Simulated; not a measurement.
Si:
```
Si
1.0
   -3.30153     3.30153     3.30153
    3.30153    -3.30153     3.30153
    3.30153     3.30153    -3.30153
Si
8
Direct
  0.20430   0.20430   0.20430
  0.50000   0.00000   0.29570
  0.29570   0.50000   0.00000
  0.00000   0.29570   0.50000
  0.79570   0.79570   0.79570
  0.50000   0.00000   0.70430
  0.70430   0.50000   0.00000
  0.00000   0.70430   0.50000
```

Relaxed with PBEsol.

Q: List the phonon frequencies at the special points (DFPT on a 2×2×2 q-mesh, Fourier-interpolated; PBEsol in a plane-wave PAW code).

A: In cm⁻¹.

```tsv
q	frequencies
Γ	0 0 0 149 149 149 150 150 150 152 369 369 369 378 399 399 399 413 413 413 455 455 456 456
H	63 126 126 126 133 133 175 175 285 285 285 304 304 304 410 421 421 421 465 465 465 471 471 471
N	81 81 115 115 130 130 148 148 239 239 300 300 387 387 394 394 421 421 440 440 463 463 469 469
P	102 102 102 102 141 141 141 141 267 267 267 267 403 403 403 403 422 422 422 422 469 469 469 469
```

Space group Ia-3. The workflow started from an entry of the Crystallography Open Database (COD), which files this formula under 3 space groups. It is not the phase usual at ambient conditions (space group No. 227). Symmetry was held in the PBEsol relaxation; its stability against distortions is not shown here. As this level gives no gap, phonon frequencies hold no LO–TO term and depend on the k-mesh and smearing (Fermi–Dirac, 0.1 eV here).

Potentials: the earlier of the program's two PAW sets. The files were generated under PBE; for other functionals the program regenerates the frozen cores, and for LDA and PBEsol the local potential too.
